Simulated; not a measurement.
According to PBEsol in a plane-wave PAW code, CoW in the rock salt structure (Fm-3m) relaxes to a = 4.820 Å. Co has 6 nearest neighbours from 2.41 Å (octahedral). Its formation energy from the elements is 851 meV/atom, with no fitted shifts.

Electronic character: metallic (no gap). Gap from PBEsol with spin–orbit coupling: none (metallic). The magnetic state found is non-magnetic (starting moments vanished).

An equation-of-state fit gives a bulk modulus of 256 GPa. The relaxed-ion elastic constants in GPa are C11 = 403, C12 = 183, C44 = -25.3. The highest mode at Γ lies at 168 cm⁻¹.

The start of the workflow was typed in or built on a structure type; neither database checked (COD, Materials Project) lists it. Whether it is the stable phase at ambient conditions was not checked. Symmetry was held in the PBEsol relaxation. At this level the phase is mechanically unstable. The workflow began spin-polarised and lost its moments. Its formation energy is positive at this level, so the cell may be metastable or incomplete. As this level gives no gap, shear constants depend on the k-mesh and smearing (Fermi–Dirac, 0.1 eV here). As this level gives no gap, phonon frequencies hold no LO–TO term and depend on the k-mesh and smearing (Fermi–Dirac, 0.1 eV here). The references are the lowest solids computed at this level, not always the standard phases. Scalar-relativistic: spin–orbit coupling is off unless named, which matters more the heavier the elements.

Potentials: the earlier of the program's two PAW sets. The files were generated under PBE; for other functionals the program regenerates the frozen cores, and for LDA and PBEsol the local potential too.
